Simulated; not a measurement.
Consider the following.

C:
```cif
data_C2
_chemical_formula_sum 'C2'
_space_group_name_H-M_alt 'P 1'
_space_group_IT_number 1
_cell_length_a 2.51281
_cell_length_b 2.51281
_cell_length_c 2.51281
_cell_angle_alpha 60.000
_cell_angle_beta 60.000
_cell_angle_gamma 60.000
loop_
_space_group_symop_operation_xyz
  'x, y, z'
loop_
_atom_site_label
_atom_site_type_symbol
_atom_site_fract_x
_atom_site_fract_y
_atom_site_fract_z
_atom_site_occupancy
C1 C 0.50000 0.50000 0.50000 1
C2 C 0.75000 0.75000 0.75000 1
```

This is the PBEsol-relaxed structure.

All from PBEsol in a plane-wave PAW code, unless another level is named. Estimate the HSE06 gap on the PBEsol cell.

5.31 eV.

Next, the hole effective mass, band 1 of 3 at the edge?

0.52 along [100], 2.1 along [110], 0.68 along [111] (mₑ).

Give the electron effective mass.

0.29, 0.29, 1.6 mₑ (principal values).

Give the band gap.

4.03 eV (indirect).

Space group Fd-3m (diamond). The cell was relaxed with PBEsol under the symmetry of its start.

Potentials: the earlier of the program's two PAW sets. The files were generated under PBE; for other functionals the program regenerates the frozen cores, and for LDA and PBEsol the local potential too.
